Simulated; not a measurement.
# Na4CoO3: computed property card

Na$_{4}$CoO$_{3}$:
```
CELL_PARAMETERS angstrom
      5.44846     2.85149     0.00000
     -5.44846     2.85149     0.00000
     -3.32130     0.00000     7.41566
ATOMIC_POSITIONS crystal
  Na 0.92531 0.75849 0.06540
  Na 0.24151 0.07469 0.56540
  Na 0.64569 0.67101 0.38496
  Na 0.32899 0.35431 0.88496
  Na 0.09615 0.56802 0.47156
  Na 0.43198 0.90385 0.97156
  Na 0.89516 0.52260 0.78792
  Na 0.47740 0.10484 0.28792
  Co 0.00996 0.29166 0.18717
  Co 0.70834 0.99004 0.68717
  O  0.68435 0.30331 0.54641
  O  0.69669 0.31565 0.04641
  O  0.35899 0.74542 0.72786
  O  0.25458 0.64101 0.22786
  O  0.01176 0.97189 0.77372
  O  0.02811 0.98824 0.27372
```
The run is spin-polarised; directions of the spins, atom by atom: 0 0 0 0 0 0 0 0 ↑ ↑ 0 0 0 0 0 0.

Space group Cc (No. 9); conventional cell a = 10.897 Å, b = 5.703 Å, c = 8.125 Å, α = γ = 90.00°, β = 114.13°.

Method: the unnamed program at the r²SCAN level (PAW). The cell and atoms are relaxed at this level. Other levels are named where they apply.

**Cell and energy**

- Volume per atom = 14.40 Å³
- Density = 2.87 g/cm³
- Formation energy from the elements (no fitted shifts) = -1.37 eV/atom

**Electronic structure**

- Band gap: 0.95 eV (smallest direct gap 0.95 eV)
- Valence-band maximum: on the Γ–C line, 13 % of the way from Γ (k = 0.042, 0.042, 0.000 in fractions of the reciprocal vectors)
- Conduction-band minimum: at Γ
- Electron effective mass: 0.46, 0.46, 0.57 mₑ (principal values)

**Magnetism**

- Magnetic order: ferromagnetic
- Net moment: 0.38 μB per atom

The first step of the workflow began from a Materials Project structure, measured or hypothetical; the Crystallography Open Database files this formula in space group No. 9, but the cells were not matched. Its standing as an ambient phase is unchecked. The r²SCAN relaxation kept the symmetry of its start; whether a distortion lowers the energy is not shown. The final state is ferromagnetic, the only order run, not a proven ground state. The program gave a warning on the electronic state, which may not be the lowest. No Hubbard U is applied. The references are the lowest solids computed at this level, not always the standard phases (solids in place of the gases).

Potentials: the later of the program's two PAW sets.
